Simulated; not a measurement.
Consider the following.

Relaxed Mg2Ge (anti-fluorite):

```xyz
3
Lattice="0.0000 3.2106 3.2106 3.2106 0.0000 3.2106 3.2106 3.2106 0.0000" Properties=species:S:1:pos:R:3 pbc="T T T"
Ge     0.0000     0.0000     0.0000
Mg     1.6053     1.6053     1.6053
Mg     4.8159     4.8159     4.8159
```

In each cell atom 2 (Mg, nearest neighbour Ge at 2.780 Å; its periodic images, 4.5 Å or more away, move with it) moves by s·(0.707, 0.707, 0.000) (along Cartesian [110]), the rest being held.

Level of theory: PBE (plane waves to 420 eV, PAW, scalar-relativistic). k mesh 7×7×7 (Γ-centred), Fermi-Dirac smearing 0.05 eV. The energy includes the smearing's −TS. As the smearing reaches across the gap at some points, energies and forces of such displacements shift with the k mesh and the smearing. Mg2Ge was relaxed with its symmetry unable to fall. The PAW data are the program's earlier set. The zero of ΔE is the undisplaced structure.

The scan covers s from -0.280 to 0.280 Å in 11 points.

**Question.** Is the energy the same for equal positive and negative displacements?

**Answer.** Even: the same for both signs. With its periodic images moving along, the atom's site symmetry in this cell is -43m.

**Question.** What is the force constant k = d²E/ds² of this move at s = 0?

**Answer.** 3.89 eV/Å².

(For displaced atoms, the force is minus the slope of the energy, and its curvature is a force constant, which sets phonon frequencies.)
